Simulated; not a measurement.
In2O3:
```cif
data_In4O6
_chemical_formula_sum 'In4 O6'
_space_group_name_H-M_alt 'P 1'
_space_group_IT_number 1
_cell_length_a 5.79664
_cell_length_b 5.79664
_cell_length_c 5.79664
_cell_angle_alpha 56.785
_cell_angle_beta 56.785
_cell_angle_gamma 56.785
loop_
_space_group_symop_operation_xyz
  'x, y, z'
loop_
_atom_site_label
_atom_site_type_symbol
_atom_site_fract_x
_atom_site_fract_y
_atom_site_fract_z
_atom_site_occupancy
In1 In 0.14255 0.14255 0.14255 1
In2 In 0.85745 0.85745 0.85745 1
In3 In 0.35745 0.35745 0.35745 1
In4 In 0.64255 0.64255 0.64255 1
O1 O 0.54580 0.25000 0.95420 1
O2 O 0.45420 0.75000 0.04580 1
O3 O 0.95420 0.54580 0.25000 1
O4 O 0.04580 0.45420 0.75000 1
O5 O 0.25000 0.95420 0.54580 1
O6 O 0.75000 0.04580 0.45420 1
```

Relaxed with PBEsol.

Question: Decompose the optical modes at the zone centre into irreducible representations, and say which are infrared and Raman allowed.

Answer: Point group -3m: Γ_opt = 2A1g + 2A1u + 3A2g + 2A2u + 5Eg + 4Eu. Infrared: A2u, Eu. Raman: A1g, Eg.

Question: Assign frequencies (DFPT, PBEsol (plane waves, PAW); without the LO–TO term).

Answer: A2g 122, A1g 156, Eu 165, Eg 168, Eg 213, A1u 232, A2u 255, Eg 262, Eu 286, A2g 367, Eg 370, Eu 414, Eu 467, A2u 470, A1g 483, A1u 531, Eg 565, A2g 589 cm⁻¹.

Space group R-3c (corundum). The first step of the workflow began from a Materials Project structure, measured or hypothetical; the Crystallography Open Database files this formula in space group No. 167, but the cells were not matched. It is not the phase usual at ambient conditions (space group No. 206). The PBEsol relaxation kept the symmetry of its start; its stability against distortions is not shown here.

Potentials: the earlier of the program's two PAW sets. The files were generated under PBE; for other functionals the program regenerates the frozen cores, and for LDA and PBEsol the local potential too.
